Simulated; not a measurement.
Values for one crystal, relaxed and computed with an electronic-structure code at the PBE level (PAW); other levels are named.

| Item | Result |
|---|---|
| Volume per atom | 21.55 Å³ |
| Electronic character | metallic (no gap) |
| Density of states at the Fermi level | 1.4 states/eV per atom (mean over ±0.08 eV) |
| Pressure derivative B′ | 4.8 |
| Formation energy from the elements (no fitted shifts) | 0.91 eV/atom |
| Gap with spin–orbit coupling | none (metallic) |
| Bulk modulus (Birch–Murnaghan fit) | 1130 kbar |

Problem. Which of these materials gives this?
A) TiAs, CsCl type
B) TeMo, rock salt
C) CoSi2, fluorite or antifluorite type
D) Nb2SiN, P6_3/mmc (Si on 2d, Nb on 4f, N on 2a)

Solution. B, TeMo, rock salt

Space group Fm-3m (rock salt). The start of the workflow was typed in or built on a structure type; neither database checked (COD, Materials Project) lists it. Its standing as an ambient phase is unchecked. The PBE relaxation kept the symmetry of its start; its stability against distortions is not shown here. No spin polarisation was allowed. Its formation energy is positive at this level, so the cell may be metastable or incomplete. The references are the lowest solids computed at this level, not always the standard phases. Spin–orbit coupling is left out wherever it is not named.

Potentials: the earlier of the program's two PAW sets.
